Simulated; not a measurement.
According to the unnamed program at the PBE level (PAW), YIn in the CsCl type structure (Pm-3m) relaxes to a = 3.768 Å. Against the elements it lies at -0.51 eV/atom, with no fitted shifts.

Electronic character: metallic (no gap). Gap from PBE with spin–orbit coupling: none (metallic).

The bulk modulus is 56.7 GPa. The relaxed-ion elastic constants in GPa are C11 = 64.6, C12 = 52.8, C44 = 43.3. The elastic constants imply a Debye temperature near 200 K. The phonon dispersion is stable (no imaginary branch). The highest mode at Γ lies at 126 cm⁻¹. Bader charges are Y +1.26, In -1.26 e.

The workflow started from a Materials Project entry (that database holds measured and hypothetical structures alike); the Crystallography Open Database files this formula in space group No. 221, but the cells were not matched. Its standing as an ambient phase is unchecked. The cell was relaxed with PBE under the symmetry of its start. The run is not spin-polarised. As this level gives no gap, shear constants depend on the k-mesh and smearing (Fermi–Dirac, 0.1 eV here). As this level gives no gap, phonon frequencies hold no LO–TO term and depend on the k-mesh and smearing (Fermi–Dirac, 0.1 eV here). The references are the lowest solids computed at this level, not always the standard phases. Scalar-relativistic: spin–orbit coupling is off unless named, which matters more the heavier the elements.

Potentials: the later of the program's two PAW sets.
